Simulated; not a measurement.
Values for one crystal, relaxed and computed with DFT-r²SCAN with PAW potentials; other levels are named.

| Property | Result |
|---|---|
| Volume per atom | 24.72 Å³ |
| Electronic character | metallic (no gap) |
| Density of states at the Fermi level | 0.53 states/eV per atom (mean over ±0.08 eV) |
| Formation energy from the elements (no fitted shifts) | -0.48 eV/atom |

Problem. Which of these materials gives this?
A. LaGe3Ru, I4mm (La on 2a, Ge on 2a, Ge on 4b, Ru on 2a)
B. Mg2Cu3Ge, P6_3/mmc (Mg on 4f, Cu on 6h, Ge on 2a)
C. SrMnGe, P4/nmm (Mn on 2a, Sr on 2c, Ge on 2c)
D. LaGe2Pd2, I4/mmm (La on 2a, Ge on 4e, Pd on 4d)

Solution. C, SrMnGe, P4/nmm (Mn on 2a, Sr on 2c, Ge on 2c)

The workflow started from an entry of the Crystallography Open Database (COD). Whether it is the stable phase at ambient conditions was not checked. The cell was relaxed with r²SCAN under the symmetry of its start; whether a distortion lowers the energy is not shown. The final state is ferromagnetic, the only order run, not a proven ground state. The program gave a warning on the electronic state, which may not be the lowest. The references are the lowest solids computed at this level, not always the standard phases. The manganese reference at this level is an antiferromagnetic Cmcm phase, not α-Mn (plain r²SCAN puts it about 0.13 eV/atom below the α-Mn state found). Spin–orbit coupling is left out wherever it is not named.

Potentials: the later of the program's two PAW sets.
